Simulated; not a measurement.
Unnamed-code input:

Unnamed-code input:
```yaml
crystal:
  lattice:
    - [6.2255455339, 0.0, 0.0]
    - [0.0, 7.832256739, 0.0]
    - [-1.3979057128, 0.0, 5.6785319959]
  atoms:
    - { symbol: Si, position: [0.1215886594, 0.3647532392, 0.6158350568] }
    - { symbol: Si, position: [0.8784113406, 0.6352467608, 0.3841649432] }
    - { symbol: Si, position: [0.8784113406, 0.8647532392, 0.8841649432] }
    - { symbol: Si, position: [0.1215886594, 0.1352467608, 0.1158350568] }
    - { symbol: S, position: [0.2272637763, 0.6060549435, 0.5118124499] }
    - { symbol: S, position: [0.7727362237, 0.3939450565, 0.4881875501] }
    - { symbol: S, position: [0.7727362237, 0.1060549435, 0.9881875501] }
    - { symbol: S, position: [0.2272637763, 0.8939450565, 0.0118124499] }
    - { symbol: S, position: [0.2508772068, 0.1423206843, 0.4886101645] }
    - { symbol: S, position: [0.7491227932, 0.8576793157, 0.5113898355] }
    - { symbol: S, position: [0.7491227932, 0.6423206843, 0.0113898355] }
    - { symbol: S, position: [0.2508772068, 0.3576793157, 0.9886101645] }
kpoints:
  mp_grid: { grid: [5, 4, 5] }
hamiltonian:
  xc: r2scan
  dispersion: d4
  pseudopotentials: { kind: paw }
scf:
  occupations: { method: gaussian, width: 0.01 }
relax:
  f_tol: 0.01
  max_steps: 60
  cell: { stress_tol: 0.008 }
output: { eigenvalues: true }
```

Output (shortened):

```
Relaxation: its limit of steps is 60 (relax.max_steps)
Pseudopotentials: kind: paw
Pseudopotential: Si, paw, valence charge 4
Pseudopotential: S, paw, valence charge 6
Functional definition: r2SCAN
Crystal: 12 atoms, lattice volume = 276.886 Å³
Basis set: ecut = 500 eV, 7055 PW (Γ), exchange–correlation on 192×240×180 points (64 copies of the dense FFT grid, shifted against one another)
Bands: 44, of which v1, the nominal top of the filled ones, is band 32 counted from 1 (31 counted from 0)
Symmetry: 4 space group operations
Space group: P21/c (ITA 14), of the structure as read, at distance tolerance 6.5e-5 Å
k-points: 39 of 100
PAW frozen core: Si, regenerated for the run's functional
PAW frozen core: S, regenerated for the run's functional
Initial wavefunctions: pseudopotential atomic-orbital guess
Eigensolver: davidson
Functional: x = r2scan, c = r2scan; τ floored in thin density (d = 2e-4 eV/Å³)
SCF iter   1: F=—  HF=-9813.019041 eV  |F-HF|=—  |Δ(HF+E_count)|=         —  Δρ=4.74e-3  dr2=8.64e-2  dr2_τ=1.86e-1  ethr=1.77e-3  ⟨swp⟩=7.7  Hψ=9320  notcnv=0  defer=12
all-band conjugate gradients solve this SCF's bands
preconditioner: auto → Resta (q_TF=auto, 2.137 Å⁻¹)
SCF iter   2: F=—  HF=-9813.134225 eV  |F-HF|=—  |Δ(HF+E_count)|=   1.15e-1  Δρ=3.00e-3  dr2=2.62e-2  dr2_τ=2.76e-4  ethr=1.35e-4  ⟨swp⟩=3.0  Hψ=3507  notcnv=0  defer=250
SCF iter   3: F=—  HF=-9813.125652 eV  |F-HF|=—  |Δ(HF+E_count)|=   8.57e-3  Δρ=3.42e-4  dr2=4.69e-4  dr2_τ=7.71e-5  ethr=4.09e-5  ⟨swp⟩=3.0  Hψ=2809  notcnv=0  defer=250
SCF iter   4: F=—  HF=-9813.125701 eV  |F-HF|=—  |Δ(HF+E_count)|=   4.92e-5  Δρ=1.50e-4  dr2=5.79e-5  dr2_τ=1.08e-6  ethr=7.33e-7  ⟨swp⟩=2.0  Hψ=2680  notcnv=0  defer=250
SCF iter   5: F=—  HF=-9813.125671 eV  |F-HF|=—  |Δ(HF+E_count)|=   3.02e-5  Δρ=4.41e-5  dr2=1.07e-5  dr2_τ=6.69e-7  ethr=9.05e-8  ⟨swp⟩=2.0  Hψ=2706  notcnv=0  defer=250
SCF iter   6: F=—  HF=-9813.125670 eV  |F-HF|=—  |Δ(HF+E_count)|=   4.18e-7  Δρ=1.19e-5  dr2=5.44e-7  dr2_τ=1.44e-8  ethr=1.66e-8  ⟨swp⟩=2.2  Hψ=2462  notcnv=0  defer=250
SCF iter   7: F=-9813.125671 eV  HF=-9813.125671 eV  |F-HF|=8.51e-9  |Δ(HF+E_count)|=   4.46e-7  Δρ=1.79e-6  dr2=1.11e-8  dr2_τ=5.95e-10  ethr=1.56e-10  ⟨swp⟩=12.9  Hψ=9894  notcnv=0
SCF 1 converged in 7 iterations: F = -9813.125671 eV  dr2 = 1.11e-8
relax step   1: F+E_penalty+E_count = -9813.12567066 eV  Δ(F+E_penalty+E_count) = +0.000e0 eV  max|allowed force component| = 1.278e-3 eV/Å  Δτ_max = 0.0000 Å  P =  0.000 GPa  Ω = 276.886 Å³  (7 SCF iters, dr2 threshold 1.00e-7 eV, accepted)
Crystal: 12 atoms, lattice volume = 276.886 Å³
Initial density: handed on by an earlier stage of this run
Initial wavefunctions: pseudopotential atomic-orbital guess (no wavefunctions were taken with the density)
iter 1 solved again at ethr=4.98e-7 eV; its pass at ethr=3.10e-3 eV (dr2=3.19e-4 eV) is discarded
SCF iter   1: F=—  HF=-9813.125728 eV  |F-HF|=—  |Δ(HF+E_count)|=         —  Δρ=2.18e-6  dr2=1.55e-8  dr2_τ=9.35e-10  ethr=4.98e-7  ⟨swp⟩=4.5  Hψ=14736  notcnv=0
preconditioner: auto → Resta (q_TF=auto, 2.137 Å⁻¹)
SCF iter   2: F=—  HF=-9813.125671 eV  |F-HF|=—  |Δ(HF+E_count)|=   5.73e-5  Δρ=1.33e-6  dr2=7.40e-9  dr2_τ=5.41e-10  ethr=2.42e-11  ⟨swp⟩=3.7  Hψ=4402  notcnv=0
SCF iter   3: F=—  HF=-9813.125671 eV  |F-HF|=—  |Δ(HF+E_count)|=   2.06e-9  Δρ=6.70e-7  dr2=2.06e-9  dr2_τ=3.10e-11  ethr=1.16e-11  ⟨swp⟩=2.8  Hψ=2703  notcnv=0
SCF iter   4: F=—  HF=-9813.125671 eV  |F-HF|=—  |Δ(HF+E_count)|=   1.97e-9  Δρ=2.58e-7  dr2=3.27e-10  dr2_τ=2.24e-11  ethr=3.21e-12  ⟨swp⟩=2.0  Hψ=2652  notcnv=0
SCF iter   5: F=—  HF=-9813.125671 eV  |F-HF|=—  |Δ(HF+E_count)|=  7.28e-12  Δρ=1.45e-7  dr2=8.96e-11  dr2_τ=4.32e-12  ethr=1.00e-12  ⟨swp⟩=1.0  Hψ=1716  notcnv=0
SCF iter   6: F=—  HF=-9813.125671 eV  |F-HF|=—  |Δ(HF+E_count)|=  2.73e-11  Δρ=5.71e-8  dr2=1.29e-11  dr2_τ=5.71e-13  ethr=1.00e-12  ⟨swp⟩=1.0  Hψ=1716  notcnv=0
SCF iter   7: F=-9813.125671 eV  HF=-9813.125671 eV  |F-HF|=0.00e0  |Δ(HF+E_count)|=  3.64e-12  Δρ=1.64e-8  dr2=8.17e-13  dr2_τ=4.65e-14  ethr=1.00e-12  ⟨swp⟩=5.0  Hψ=8030  notcnv=0
SCF 2 converged in 7 iterations: F = -9813.125671 eV  dr2 = 8.17e-13
relax step   2: F+E_penalty+E_count = -9813.12567066 eV  Δ(F+E_penalty+E_count) = -2.030e-9 eV  max|allowed force component| = 1.278e-3 eV/Å  Δτ_max = 0.0000 Å  P =  0.000 GPa  Ω = 276.886 Å³  stress off target by 6.18e-3 GPa  SCF on the basis re-selected at this cell (its energy is not comparable with the rows above)  (7 SCF iters)
basis re-selected at this cell: Δ(F+E_penalty+E_count) = -2.030e-9 eV, ΔP = +0.000 GPa vs the last step
the relaxation is at rest under the 4 symmetry operations that the run kept from its start: a minimum is not shown …
SCF converged after 7 iterations
Free energy (F): -9813.125671 eV
Harris-Foulkes:  -9813.125671 eV  (|F-HF|=0.00e0)
Internal energy: -9813.125671 eV  (E = F + TS)
E sigma→0 (E₀):  -9813.125671 eV
Fermi energy:    4.672681 eV
--- Per-component energies (eV) ---
  E_band       = -158.481305
  E_kinetic    = 1026.170510
  E_local      = -1539.139532  (includes V_loc(G=0)·N_el)
  E_nonlocal   = 321.837625
  E_hartree    = 499.683771
  E_xc         = -942.561797
  E_vxc        = -961.584517  (∫ρ·V_xc dr)
  E_paw        = -6953.786139  (= ΣΔE_a)
  E_vpaw       = -50.799451  (= ΣTr[D̂ρ^β])
  E_aug_tail   = 0.000023  (compensation charges beyond the density's cutoff)
  E_vtau       = 45.666506  (kinetic-family band-sum trace: ∫τ·v_τ [+ j·A + Jᵃ·Aᵃ] dr)
  E_ewald      = -2222.853577
  E_disp       = -1.292689  (pairwise vdW)
  E_core_change = -1.183866  (= ΣΔE_core)
  E_smearing   =  0.000000  (= −TS)
  E_closure    = 0.000000  (closes the sum)
  Σ components = -9813.125671   (vs F -9813.125671, Δ=0.00e0)
  [band-id]    e_kinetic+e_local+e_nonlocal+2·e_hartree+e_vxc+e_vpaw+e_augmentation_tail+e_vtau = -158.481293   (vs E_band -158.481305, Δ=1.23e-5)
--- Forces (eV/Å), atoms counted from 1 ---
  atom   1  Si    -0.00127779    -0.00015105     0.00087453
  atom   2  Si     0.00127779     0.00015105    -0.00087453
  atom   3  Si     0.00127779    -0.00015105    -0.00087453
  atom   4  Si    -0.00127779     0.00015105     0.00087453
  atom   5  S      0.00022745     0.00124006    -0.00099672
  atom   6  S     -0.00022745    -0.00124006     0.00099672
  atom   7  S     -0.00022745     0.00124006     0.00099672
  atom   8  S      0.00022745    -0.00124006    -0.00099672
  atom   9  S     -0.00012641     0.00009268     0.00000633
  atom  10  S      0.00012641    -0.00009268    -0.00000633
  atom  11  S      0.00012641     0.00009268    -0.00000633
  atom  12  S     -0.00012641    -0.00009268     0.00000633
  max |Σ_I F_I| component: 2.17e-19 eV/Å
--- Stress (GPa, compression-positive) ---
       -0.002063       0.000000      -0.002878
        0.000000       0.005644       0.000000
       -0.002877       0.000000      -0.004176
  P = ⅓ Tr σ = -0.0002 GPa (-0.002 kbar)
  The stress holds the Pulay correction. Without it, at fixed plane waves, as pw.x and ABINIT print it: P = -0.0137 GPa
  The stress includes an estimate of the error left by incomplete SCF convergence (largest component  0.0000 GPa …
--- Band table (eV; the first three rows and the last of 39) ---
  k-point 0: bands = ["-12.0184", "-11.0830", "-10.7672", "-9.6119", "-9.4004", "-9.3590", "-9.3421", "-9.0293", "-5.2972", "-3.9230", "-2.8519", "-2.7295", "-1.5994", "-1.4821", "-1.4381", "-1.0756", "-1.0413", "-0.8131", "0.4303", "0.4917", "0.5995", "0.8565", "1.0952", "1.3426", "1.6868", "2.0229", "2.3853", "2.4388", "2.5694", "2.6828", "2.7413", "2.7489", "6.4110", "7.3467", "7.4572", "7.6095", "7.6390", "8.3357", "8.5876", "8.7598", "9.0714", "9.2108", "9.6330", "9.8376"]
  k-point 1: bands = ["-11.9231", "-11.1467", "-10.6646", "-9.6257", "-9.5818", "-9.3920", "-9.3747", "-9.1004", "-5.0085", "-3.6805", "-3.0291", "-2.8356", "-1.8106", "-1.6468", "-1.1508", "-1.1457", "-0.7633", "-0.5069", "0.3666", "0.5315", "0.5334", "0.7603", "1.1572", "1.3716", "1.6032", "2.0240", "2.2345", "2.4062", "2.4634", "2.5200", "2.6688", "2.6865", "6.7591", "7.3199", "7.3882", "7.7361", "7.7770", "8.4961", "8.6676", "8.8381", "8.9020", "8.9629", "9.4313", "9.5161"]
  k-point 2: bands = ["-11.6684", "-11.3591", "-10.3780", "-9.9792", "-9.6351", "-9.5574", "-9.3072", "-9.2143", "-4.3565", "-3.6431", "-3.2371", "-2.9433", "-1.8770", "-1.7164", "-1.0180", "-0.8678", "-0.3927", "-0.2828", "0.2566", "0.3893", "0.4974", "0.8827", "0.9146", "1.0335", "1.4348", "1.6034", "2.3085", "2.4866", "2.5271", "2.5688", "2.6129", "2.6716", "6.7295", "6.8649", "7.6063", "7.7834", "8.2125", "8.3613", "8.3642", "8.7769", "8.9399", "9.1604", "9.5796", "9.6243"]
  k-point 38: bands = ["-11.5954", "-11.5954", "-10.1304", "-10.1304", "-9.4874", "-9.4874", "-9.2630", "-9.2630", "-4.5120", "-4.5120", "-2.5182", "-2.5182", "-1.6608", "-1.6608", "-1.0922", "-1.0922", "-0.6111", "-0.6111", "0.1079", "0.1079", "1.0308", "1.0308", "1.1485", "1.1485", "1.5452", "1.5452", "2.1214", "2.1214", "2.4585", "2.4585", "2.8201", "2.8201", "7.2153", "7.2153", "7.4767", "7.4767", "8.2597", "8.2597", "8.4698", "8.4698", "9.2995", "9.2995", "9.6679", "9.6679"]
  band table: 44 of 44 bands, residual norms ≤ 1.0e-3 eV
--- Relaxed structure (1 steps of the walk, 1 accepted, 1 SCFs on fresh bases) ---
  F+E_penalty+E_count = -9813.12567066 eV   max|allowed force component| = 1.278e-3 eV/Å   (the final SCF, on the basis selected at the relaxed cell)
to start a new deck from the relaxed geometry:
  cell:  # Å, volume = 276.8856 Å³
    - [6.2255455339, 0.0, 0.0]
    - [0.0, 7.832256739, 0.0]
    - [-1.3979057128, 0.0, 5.6785319959]
  atoms:
    - { symbol: Si, position: [0.12158865939999997, 0.36475323919999997, 0.6158350568] }
    - { symbol: Si, position: [0.8784113406, 0.6352467607999999, 0.3841649432] }
    - { symbol: Si, position: [0.8784113406000001, 0.8647532391999999, 0.8841649432] }
    - { symbol: Si, position: [0.12158865939999998, 0.13524676079999998, 0.11583505680000002] }
    - { symbol: S, position: [0.22726377629999994, 0.6060549434999999, 0.5118124499] }
    - { symbol: S, position: [0.7727362237, 0.39394505649999995, 0.48818755010000003] }
    - { symbol: S, position: [0.7727362237, 0.10605494349999998, 0.9881875501000001] }
    - { symbol: S, position: [0.22726377629999997, 0.8939450564999999, 0.011812449900000003] }
    - { symbol: S, position: [0.2508772068, 0.14232068429999997, 0.48861016450000005] }
    - { symbol: S, position: [0.7491227932, 0.8576793156999999, 0.5113898355] }
    - { symbol: S, position: [0.7491227932, 0.6423206843, 0.011389835500000002] }
    - { symbol: S, position: [0.2508772067999999, 0.35767931569999994, 0.9886101645] }
```

Cost: very roughly 2.6 core-minutes on shared cores.

Space group P2_1/c. The first step of the workflow began from a Materials Project structure, measured or hypothetical; the Crystallography Open Database copy checked does not list it. COD files the formula under space group No. 72, 122, so this cell is another polymorph or a model. Whether it is the stable phase at ambient conditions was not checked. The cell was relaxed with r²SCAN+D4 under the symmetry of its start; whether a distortion lowers the energy is not shown.

Potentials: the later of the program's two PAW sets.

The unnamed code is a plane-wave DFT program.
